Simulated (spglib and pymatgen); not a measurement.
## La₂CuO₄: one structure

Space group Cmce (No. 64); a = 5.3876 Å, b = 13.1634 Å, c = 5.4002 Å, α = β = γ = 90.00°

| atom | site | symmetry | x | y | z |
|---|---|---|---|---|---|
| La | 8f | m.. | 0.0000 | 0.1389 | 0.4951 |
| Cu | 4a | 2/m.. | 0.0000 | 0.0000 | 0.0000 |
| O | 8f | m.. | 0.0000 | 0.1856 | 0.0143 |
| O | 8e | .2. | 0.2500 | 0.4992 | 0.2500 |

Task: With the formal charges La +3, Cu +2, O -2, give the electrostatic site potentials and the Ewald energy per formula unit.

Result: Ewald energy -194.41 eV per La2CuO4 (-18758 kJ/mol). Potentials: La (8f) -27.99 V, Cu (4a) -27.92 V, O (8f) 19.96 V, O (8e) 21.31 V (zero of potential: the cell average). This is the point-charge term alone, without repulsion, polarisation or covalency.

Structure: Materials Project mp-1180676, relaxed with DFT. (spglib and pymatgen; tolerance 0.01 Å.)
